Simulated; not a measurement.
CuPO₄ (I-4) from a database of computed structures, relaxed with r2SCAN, was run in a plane-wave code under altered settings. All numbers are computed, without spin polarisation but where a row says otherwise.

```xyz
6
Lattice="-2.7566 2.7566 2.3381 2.7566 -2.7566 2.3381 2.7566 2.7566 -2.3381" Properties=species:S:1:pos:R:3 pbc="T T T"
Cu    0.0000    0.0000    0.0000
P     0.0000    2.7566    1.1690
O     2.0846   -1.0740    2.6270
O     1.0740    2.0846    2.0491
O     0.6720    3.8306    0.2889
O     1.6826    0.6720   -0.2889
```

The base run's other keys:
```yaml
kpoints:
  mp_grid: { grid: [4, 4, 4] }
hamiltonian:
  xc: hse06
scf:
  occupations: { method: fixed }
  n_extra_bands: 5
```

It takes 24 iterations with 1367 plane waves at 420 eV and 14 k points, and leaves a mean stress of -1.32 GPa. The gap over this mesh is 1.784 eV. It ran on 4 threads of Intel(R) Xeon(R) Processor @ 2.50GHz (Skylake/Cascade Lake), on a shared host.

Outcomes, with energy and stress as changes against the base:

| setting | outcome | ΔF (meV/atom) | Δ mean stress (GPa) | gap on the mesh (eV) | iterations | wall time |
| --- | --- | --- | --- | --- | --- | --- |
| PBE hybrid, exx coeff 0.15, omega 0.2078 1/Å | converged | – | +3.2 | 1.136 | 18 | 46 s |
| scf.mixing.ndim: 2 | converged | 0.0 | 0.0 | 1.784 | 32 | 60 s |

A dash marks a value that wasn't obtained or can't be compared. Stress is positive in compression. The base took 71 s.

- PBE hybrid, exx coeff 0.15, omega 0.2078 1/Å. That is 15 % exact exchange, screened with ω = 0.2078 1/Å, against HSE06's 25 % screened at 0.208 1/Å. The mean stress moves by +3.2 GPa and the gap on the mesh by -0.647 eV (to 1.136). Totals of different functionals aren't comparable.

Within 1 meV an atom, 0.1 GPa and 0.005 eV of the base stay: scf.mixing.ndim: 2.

The stress of a hybrid is loosely converged in these runs.

The meshes of the hybrids are coarse, so their gaps aren't converged to the digits shown.
